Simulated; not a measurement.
Relaxed NaNbO3 (cubic perovskite):

```
NaNbO3
1.0
    7.82910     0.00000     0.00000
    3.91455     3.91455     0.00000
    3.91455     0.00000     3.91455
Na Nb O
2 2 6
Cartesian
  0.00000   0.00000   0.00000
  3.91455   0.00000   0.00000
  9.78638   1.95728   1.95728
  5.87183   1.95728   1.95728
  9.78638   1.95728   0.00000
  5.87183   1.95728   0.00000
  7.82910   1.95728   1.95728
 11.74366   1.95728   1.95728
  9.78638   0.00000   1.95728
  5.87183   0.00000   1.95728
```

A phonon eigenvector at R = (0.5, 0.5, 0.5) is frozen into this cell: atom i moves by Q times the vector below, so Q is the largest atomic displacement, in Å. The cell is held. It is one choice among 3 degenerate patterns. (q is in reciprocal vectors of the primitive cell; the cell shown is doubled to hold the pattern.)

```
atom      x       y       z
----  -----  ------  ------
O5    0.000  -1.000   0.000
O6    0.000   1.000   0.000
O9    0.000   0.000   1.000
O10   0.000   0.000  -1.000
```

Atoms not listed stay in place.

These are LDA (plane waves to 420 eV, PAW, scalar-relativistic) values and carry that method's errors. k mesh 9×9×9 (Γ-centred), Fermi-Dirac smearing 0.05 eV. Energies are smeared free energies. NaNbO3 is run without spin polarisation. NaNbO3 was relaxed with its symmetry unable to fall. This is a high-temperature form of NaNbO3. The zero of ΔE is the undisplaced structure.

```
Q (Å)   ΔE (meV/cell)
------  -------------
-0.660            662
-0.550            145
-0.440            -88
-0.330           -136
-0.220            -90
-0.110            -27
0.000               0
0.110             -27
0.220             -90
0.330            -136
0.440             -88
0.550             145
0.660             662
```

Question: Is this a single well or a double well?

Answer: A double well: the undisplaced structure is a maximum between two minima.

Question: By a smooth curve through the points, how far does the most displaced atom move to reach the deepest minimum?

Answer: 0.34 Å from zero.

Question: By a smooth curve, how deep is the well, measured from the undisplaced structure?

Answer: 137 meV/cell, cell held fixed.

Question: What harmonic wavenumber does the curvature at Q = 0 give?

Answer: About 140i cm⁻¹. By second differences, E″ = -4.77 eV/Å², M = Σ mᵢ|uᵢ|² = 64.0 u, ν̃ = 521.5·√(|E″|/M), imaginary since E″ < 0.

(A displaced cell: forces are minus the slopes of the energy, force constants its curvatures, and phonons follow from these.)
